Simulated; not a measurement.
BaNa: Field gradients at the nuclei

The cell is a computed structure from the Materials Project (it need not be an observed phase), taken as it stands.

```
Na Ba
1.0
     6.03202    3.48259    9.86215
    -6.03202    3.48259    9.86215
     0.00000   -6.96518    9.86215
Na Ba
12 12
Direct
  0.29680 0.29680 0.60963
  0.39037 0.70320 0.70320
  0.29678 0.29678 0.29678
  0.70320 0.39037 0.70320
  0.60963 0.29680 0.29680
  0.70320 0.70320 0.39037
  0.29680 0.60963 0.29680
  0.70322 0.70322 0.70322
  0.50000 0.50000 0.50000
  0.50000 0.00000 0.50000
  0.50000 0.50000 0.00000
  0.00000 0.50000 0.50000
  0.68409 0.06592 0.06592
  0.93408 0.31591 0.93408
  0.06596 0.68407 0.68407
  0.31593 0.93404 0.31593
  0.06592 0.06592 0.68409
  0.31591 0.93408 0.93408
  0.68407 0.68407 0.06596
  0.93404 0.31593 0.31593
  0.06592 0.68409 0.06592
  0.93408 0.93408 0.31591
  0.68407 0.06596 0.68407
  0.31593 0.31593 0.93404
```

Sites (sets of like atoms) are named by element and the number of their first atom in this list.

All values are calculated (DFT, PBE, plane waves and PAW, scalar-relativistic, 420 eV cutoff, Γ-centred 4×4×4 k-points, Fermi–Dirac smearing 0.05 eV), not measured.

C_Q = eQV_zz/h, which is 24.18 MHz for Q = 1 b and V_zz = 10²¹ V/m²; η = (V_xx − V_yy)/V_zz. Directions are in the Cartesian axes of the cell vectors above, for the atom listed; none is given where the gradient is under 0.02 or η is above 0.95.

Question: What field gradients does the calculation give at each kind of site?

Answer: 

| site | first atom | first shell | V_zz (10²¹ V/m²) | η | direction of V_zz (x, y, z) |
| --- | --- | --- | --- | --- | --- |
| Na1 | 1 | 6 Na at 3.65–3.78 Å, 6 Ba at 4.16–4.37 Å | 0.042 | 0.01 | 0.00 0.94 -0.33 |
| Na9 | 9 | 6 Na at 3.65 Å, 6 Ba at 4.35 Å | -0.055 | 0.00 | 0.00 0.00 1.00 |
| Na10 | 10 | 6 Na at 3.65 Å, 6 Ba at 4.36 Å | -0.055 | 0.02 | 0.81 -0.47 -0.34 |
| Ba13 | 13 | 6 Na at 4.16–4.37 Å, 8 Ba at 4.50–4.61 Å | 1.32 | 0.34 | 0.50 0.29 0.81 |
| Ba15 | 15 | 6 Na at 4.16–4.37 Å, 8 Ba at 4.50–4.61 Å | 1.32 | 0.32 | -0.50 0.87 0.00 |

An axis of threefold or higher order runs through Na9, so V_zz lies along it and η is zero.

With no gap above 0.1 eV, as in a metal, the gradients can converge slowly in k. Without spin–orbit coupling (the program notes it for Ba) the gradients can shift by some per cent, and by up to a factor of two, as the program warns.

The run took 4.3 min of wall time (8.5 min of CPU time) and 3 GiB at its peak, on 2 threads of Arm Neoverse N1 (aarch64; 36 cores open to the job, memory cap 5.0 GiB, no GPU), a shared host with a load of 1.0 a core.
